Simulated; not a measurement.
Data:

LuF₃:
```cif
data_F18Lu6
_chemical_formula_sum 'Lu6 F18'
_space_group_name_H-M_alt 'P 1'
_space_group_IT_number 1
_cell_length_a 6.65779
_cell_length_b 6.65779
_cell_length_c 6.84534
_cell_angle_alpha 90.000
_cell_angle_beta 90.000
_cell_angle_gamma 120.000
loop_
_space_group_symop_operation_xyz
  'x, y, z'
loop_
_atom_site_label
_atom_site_type_symbol
_atom_site_fract_x
_atom_site_fract_y
_atom_site_fract_z
_atom_site_occupancy
Lu1 Lu 0.34685 0.00000 0.75000 1
Lu2 Lu 0.65315 0.00000 0.25000 1
Lu3 Lu 0.00000 0.34685 0.75000 1
Lu4 Lu 0.00000 0.65315 0.25000 1
Lu5 Lu 0.65315 0.65315 0.75000 1
Lu6 Lu 0.34685 0.34685 0.25000 1
F1 F 0.00000 0.00000 0.75000 1
F2 F 0.00000 0.00000 0.25000 1
F3 F 0.33333 0.66667 0.68213 1
F4 F 0.66667 0.33333 0.31787 1
F5 F 0.66667 0.33333 0.81787 1
F6 F 0.33333 0.66667 0.18213 1
F7 F 0.37567 0.30533 0.57815 1
F8 F 0.62433 0.69467 0.42185 1
F9 F 0.69467 0.07034 0.57815 1
F10 F 0.30533 0.92966 0.42185 1
F11 F 0.92966 0.62433 0.57815 1
F12 F 0.07034 0.37567 0.42185 1
F13 F 0.30533 0.37567 0.92185 1
F14 F 0.69467 0.62433 0.07815 1
F15 F 0.07034 0.69467 0.92185 1
F16 F 0.92966 0.30533 0.07815 1
F17 F 0.62433 0.92966 0.92185 1
F18 F 0.37567 0.07034 0.07815 1
```

This is the r²SCAN-relaxed structure.

**Question.** All from plane-wave PAW r²SCAN, unless another level is named. Give the Bader charges.

**Answer.** Lu +2.41, F -0.81 to -0.79 e.

Space group P-3c1. The first step of the workflow began from a Materials Project structure, measured or hypothetical; the Crystallography Open Database copy checked does not list it. Its standing as an ambient phase is unchecked. The cell was relaxed with r²SCAN under the symmetry of its start; whether a distortion lowers the energy is not shown. Scalar-relativistic: spin–orbit coupling is off unless named, which matters more the heavier the elements.

Potentials: the later of the program's two PAW sets.
